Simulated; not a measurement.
The relaxed structure here is a generated cell of Si2W: the first start was made by placing the elements on the sites of a structure type, and the end was not matched to a known phase here, so it may be hypothetical. Known forms of Si2W include space group No. 139.

A relaxed structure of Si2W. Space group P4₂/mnm (No. 136). Method: PBE (plane waves to 420 eV, PAW, scalar-relativistic).

```cif
data_Si4W2
_chemical_formula_sum 'W2 Si4'
_space_group_name_H-M_alt 'P42/mnm'
_space_group_IT_number 136
_space_group_name_Hall '-P 4n 2n'
_cell_length_a 6.54895
_cell_length_b 6.54895
_cell_length_c 2.72974
_cell_angle_alpha 90.000
_cell_angle_beta 90.000
_cell_angle_gamma 90.000
loop_
_atom_site_label
_atom_site_type_symbol
_atom_site_symmetry_multiplicity
_atom_site_Wyckoff_symbol
_atom_site_fract_x
_atom_site_fract_y
_atom_site_fract_z
_atom_site_occupancy
W1 W 2 a 0.00000 0.00000 0.00000 1
Si1 Si 4 g 0.22930 0.22930 0.50000 1
```

* **Volume per atom**: 19.51 Å³
* **Density**: 6.81 g/cm³
* **Band gap**: zero (metallic)
* **Density of states at the Fermi level**: about 0.70 states/eV/atom (0.05 eV Fermi–Dirac broadening, 7×7×17 k-mesh)
* **Shortest distances**: Si–W 2.51 Å; W–W 2.73 Å; Si–Si 2.73 Å
* **k-mesh**: 7×7×17

Band energies at high-symmetry points (eV from the Fermi level; labels of this space group; no spin-orbit coupling), from −5 eV up to 2.2 eV:

```csv
point,energies
Γ,-4.03 -2.79 -2.79 -2.56 -2.53 -1.38 1.55 1.55 1.92 1.92
X,-4.99 -4.99 -3.54 -3.54 -2.86 -2.86 -1.98 -1.98 1.48 1.48 1.57 1.57 1.89 1.89
M,-4.90 -4.90 -3.07 -3.07 -2.56 -2.56 -1.74 -1.74 -0.62 -0.62 1.54 1.54
Z,-4.23 -4.23 -3.94 -3.94 -1.76 -1.76 -1.55 -1.55 -1.13 -1.13 -1.05 -1.05
R,-3.36 -3.36 -2.92 -2.92 -2.25 -2.25 -0.59 -0.59 0.30 0.30 1.91 1.91
A,-4.78 -4.78 -4.49 -4.49 -1.65 -1.65 -1.46 -1.46 -0.86 -0.86 -0.47 -0.47
```

No spin polarisation in the result.

The run could not lower the symmetry of its start; a shaken copy of this end point relaxes with PBE to I4/mcm (No. 140), 0.43 eV/atom lower.
